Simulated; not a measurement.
The relaxed structure here is a generated cell of TaAs: the first start was made by placing the elements on the sites of a structure type, and the end was not matched to a known phase here, so it may be hypothetical. Known forms of TaAs include space group No. 109.

A relaxed structure of TaAs. Space group Fd-3m (No. 227), AFLOW prototype AB_cF16_227_a_b (B32, as in NaTl). The numbers are results of PBE (plane waves to 420 eV, PAW, scalar-relativistic), not measurements.

```cif
data_As8Ta8
_chemical_formula_sum 'Ta8 As8'
_space_group_name_H-M_alt 'Fd-3m :1'
_space_group_IT_number 227
_space_group_name_Hall 'F 4d 2 3 -1d'
_cell_length_a 6.53354
_cell_length_b 6.53354
_cell_length_c 6.53354
_cell_angle_alpha 90.000
_cell_angle_beta 90.000
_cell_angle_gamma 90.000
loop_
_atom_site_label
_atom_site_type_symbol
_atom_site_symmetry_multiplicity
_atom_site_Wyckoff_symbol
_atom_site_fract_x
_atom_site_fract_y
_atom_site_fract_z
_atom_site_occupancy
Ta1 Ta 8 a 0.00000 0.00000 0.00000 1
As1 As 8 b 0.50000 0.50000 0.50000 1
```
(The calculation used a cell of 4 atoms; values per cell refer to that cell.)

- Volume per atom = 17.43 Å³
- Band gap = zero (metallic)
- Density of states at the Fermi level = about 0.15 states/eV/atom (0.05 eV Fermi–Dirac broadening, 12×12×12 k-mesh)
- Shortest distances = Ta–Ta 2.83 Å; As–Ta 2.83 Å; As–As 2.83 Å
- k-mesh = 12×12×12

Band energies at high-symmetry points (eV from the Fermi level; labels of this space group; no spin-orbit coupling), from −5 eV up to 3.0 eV:

| point | energies |
|---|---|
| Γ | -4.47 -4.47 -4.47 -3.04 -3.04 -3.04 -2.26 -2.26 -0.25 1.62 1.62 1.62 |
| X | -4.46 -4.46 -0.74 -0.74 0.20 0.20 0.34 0.34 0.53 0.53 |
| U | -3.79 -2.47 -1.82 -1.16 -0.69 -0.68 0.69 1.21 1.26 2.27 |
| K | -3.79 -2.47 -1.82 -1.16 -0.69 -0.68 0.69 1.21 1.26 2.27 |
| L | -2.32 -2.32 -1.56 0.01 0.01 1.94 1.94 2.18 2.40 |
| W | -2.73 -2.73 -1.82 -1.82 -0.68 -0.68 0.92 0.92 1.98 1.98 |

No spin polarisation in the result.

The run could not lose the symmetry of its start, so the end can be a saddle point.

All atoms sit on sites fixed by symmetry, so only the cell could relax.
